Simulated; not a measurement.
Computed with an electronic-structure code (plane waves, PAW, 600 eV cutoff): PBE, scalar-relativistic, no spin polarisation, Γ-centred 10×10×8 mesh, 0.05 eV Gaussian smearing. The datasets are the program's generated set soft_2.

The calculation on XCd, where X is one element, gave:

| Property | Result |
| --- | --- |
| Space group | Cmcm (No. 63) |
| Conventional cell | a = 4.052 Å, b = 13.196 Å, c = 5.141 Å, α = 90.00°, β = 90.00°, γ = 90.00° |
| Volume | 34.36 Å³/atom |
| Band gap | zero (metallic) |
| Density of states at the Fermi level | 1.0 states/(eV·atom) |
| Bader charges | X 0.95; Cd -0.95 e |
| f electrons (orthogonalised atomic orbitals) | X 0.36 |
| Formation energy from the elements (0 K, uncorrected) | -0.27 eV/atom |

Sites: X on 4c, Cd on 4c.

Problem. Which element is X?
A. Fr
B. Pa
C. Ac
D. Ra

Solution. C. X is Ac, so the compound is AcCd.

The cell came from substitution into a structure type; no database entry of this phase was matched, which doesn't show that none exists.

Scalar-relativistic only: spin–orbit splittings of the heavy atoms' levels are missing.

Time and hardware: the PBE single point behind this (4 atoms in its input) took 8.1 min of wall time on 2 threads (processor not recorded). The program was a development build.
